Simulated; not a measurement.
## LiCuP4Ru2O14, one structure, two calculations

Cell: a computed structure from the Materials Project (it need not be an observed phase).

```cif
data_structure
_symmetry_space_group_name_H-M 'P 1'
_symmetry_Int_Tables_number 1
_cell_length_a 4.9322
_cell_length_b 6.8986
_cell_length_c 8.4956
_cell_angle_alpha 93.488
_cell_angle_beta 94.222
_cell_angle_gamma 105.812
_cell_volume 276.38
loop_
_atom_site_label
_atom_site_type_symbol
_atom_site_fract_x
_atom_site_fract_y
_atom_site_fract_z
_atom_site_occupancy
Li1 Li 0.89371 0.87832 0.65497 1
Cu2 Cu 0.03762 0.13862 0.38266 1
P3 P 0.37640 0.72711 0.83174 1
P4 P 0.60784 0.26182 0.18748 1
P5 P 0.00085 0.66086 0.29184 1
P6 P 0.99250 0.33022 0.72916 1
Ru7 Ru 0.50033 0.49786 0.50954 1
Ru8 Ru 0.99219 0.99152 0.00782 1
O9 O 0.10427 0.84836 0.20327 1
O10 O 0.88218 0.13636 0.80924 1
O11 O 0.48694 0.74002 0.66630 1
O12 O 0.51063 0.25094 0.35609 1
O13 O 0.21923 0.49129 0.85138 1
O14 O 0.77613 0.49349 0.16858 1
O15 O 0.14879 0.84272 0.83477 1
O16 O 0.82656 0.13442 0.17950 1
O17 O 0.23603 0.56607 0.34000 1
O18 O 0.76586 0.42909 0.67730 1
O19 O 0.60483 0.78482 0.96954 1
O20 O 0.37828 0.20323 0.05081 1
O21 O 0.16713 0.28139 0.59020 1
O22 O 0.83891 0.70962 0.43437 1
```

Atoms are numbered from 1 in the order listed; like atoms form one site, named after its first atom.

First run. Level of theory: DFT, PBE, plane waves and PAW, scalar-relativistic, collinear spin, 420 eV cutoff, Γ-centred 5×4×3 k-points, Fermi–Dirac smearing 0.02 eV. Start moments as typed (μB): 1 on each Ru, none on the rest.

```
site  atom  V_zz (10²¹ V/m²)     η  m (μB)
  Cu     2              4.47  0.85    0.09
  P4     4              4.52  0.51    0.00
  P6     6              3.96  0.99    0.00
 Ru7     7            -16.81  0.04    0.56
 Ru8     8            -14.72  0.25    0.58
 O11    11             10.21  0.53    0.00
 O12    12              9.67  0.38    0.01
 O16    16              9.58  0.90    0.03
 O17    17             11.62  0.04    0.03
 O18    18             11.58  0.03    0.03
 O19    19             10.83  0.28    0.03
 O20    20             10.84  0.21    0.03
 O21    21              8.97  0.98    0.03
 O22    22              9.48  0.81    0.03
```

Second run. The same atoms and settings, except that the mesh is 7×5×4 and the Fermi–Dirac smearing is 0.05 eV.

Problem. Given the first result, estimate the second.

Solution. 

```tsv
site	atom	V_zz	η	change of V_zz	m (μB)
Cu	2	4.29	0.92	-0.18	0.10
P4	4	4.49	0.51	-0.03	0.00
P6	6	3.97	0.98	+0.01	0.00
Ru7	7	-13.48	0.17	+3.33	0.55
Ru8	8	-13.71	0.23	+1.01	0.58
O11	11	10.17	0.52	-0.04	0.01
O12	12	9.59	0.35	-0.08	0.01
O16	16	9.60	0.90	+0.02	0.03
O17	17	11.63	0.01	+0.01	0.03
O18	18	11.58	0.06	0.00	0.03
O19	19	10.82	0.29	-0.01	0.03
O20	20	10.84	0.22	0.00	0.03
O21	21	9.02	0.99	+0.05	0.03
O22	22	9.53	0.82	+0.05	0.03
```

The largest change of V_zz is on Ru7, from -16.81 to -13.48. In per cent, |V_zz| changes by -4 on Cu, 0 on P, -20 to -7 on Ru, -1 to +1 on O (all sites that start above 2). The table leaves out 8 of the 22 sites, with |V_zz| up to 13.90; their tensors move by 0.04 at most along any direction. The statements above cover all sites.

Without spin–orbit coupling (the program notes it for Ru) the gradients can shift by some per cent, and by up to a factor of two, as the program warns. Semilocal functionals can leave a metal where correlation in the d or f shell opens a gap in the real compound, and that would change the values at and beside Cu and Ru. With these PAW files V_zz is typically within 2 to 3 % of all-electron values, but misses above 10 % occur on Li, Ru. All moments are parallel here, as the start or the cell imposes; many such compounds order antiparallel, where fields and spin densities carried over to other atoms largely cancel. The magnetic order is the one that the run reached from its start moments, not necessarily the measured one (the real compound may not order at all).

Of two timed runs behind this (inputs of 22 atoms), the shorter took 11 min of wall time and the longer 24 min, on 2 threads of Intel Xeon at 2.5 GHz (Skylake/Cascade Lake). Launch command: `dft run input.yaml --threads 2 --pin off --max-ram 5120MiB --backend cpu --events-out ev --progress --plain --runs-dir out`. The hosts were shared with other jobs. The program was a development build.
